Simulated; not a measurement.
Zr:
```xyz
3
Lattice="4.9714 0.0000 0.0000 -2.4857 4.3054 0.0000 0.0000 0.0000 3.1121" Properties=species:S:1:pos:R:3 pbc="T T T"
Zr     0.0000     0.0000     0.0000
Zr     0.0000     2.8703     1.5561
Zr     2.4857     1.4351     1.5561
```

Relaxed with PBEsol. Special points in fractions of this cell's reciprocal vectors: Γ (0.000, 0.000, 0.000); M (0.500, 0.000, 0.000); K (0.333, 0.333, 0.000); A (0.000, 0.000, 0.500); L (0.500, 0.000, 0.500); H (0.333, 0.333, 0.500).

Question: List the band energies nearest the Fermi level at these points for PBEsol (plane waves, PAW).

Answer: In eV from the Fermi level; about four levels below and three above (degenerate sets whole), none deeper than 8.9 eV; points with the same levels are listed once.

```json
[
 {"k": "Γ", "below": "-0.48 -0.48 -0.43 -0.43 -0.17", "above": "0.86 1.67 1.67"},
 {"k": "M", "below": "-0.66 -0.63 -0.51 -0.01", "above": "0.73 1.11 1.77"},
 {"k": "K", "below": "-3.01 -3.01 -0.51 -0.51 -0.08", "above": "0.25 0.72 0.72"},
 {"k": "A", "below": "-2.12 -1.96 -1.96 -1.34", "above": "1.24 1.24 1.72 1.72"},
 {"k": "L", "below": "-2.03 -1.56 -0.83 -0.46", "above": "0.28 0.95 1.32"},
 {"k": "H", "below": "-1.59 -1.59 -1.14 -1.07 -1.07", "above": "0.55 0.55 0.94 0.94"}
]
```

Space group P6/mmm. This is a known high-pressure phase of the composition, computed here at zero pressure and temperature. Symmetry was held in the PBEsol relaxation; of distortions, only those at the zone centre were tested. The run is not spin-polarised. Scalar-relativistic: spin–orbit coupling is off unless named, which matters more the heavier the elements.

Potentials: the earlier of the program's two PAW sets. The files were generated under PBE; for other functionals the program regenerates the frozen cores, and for LDA and PBEsol the local potential too.
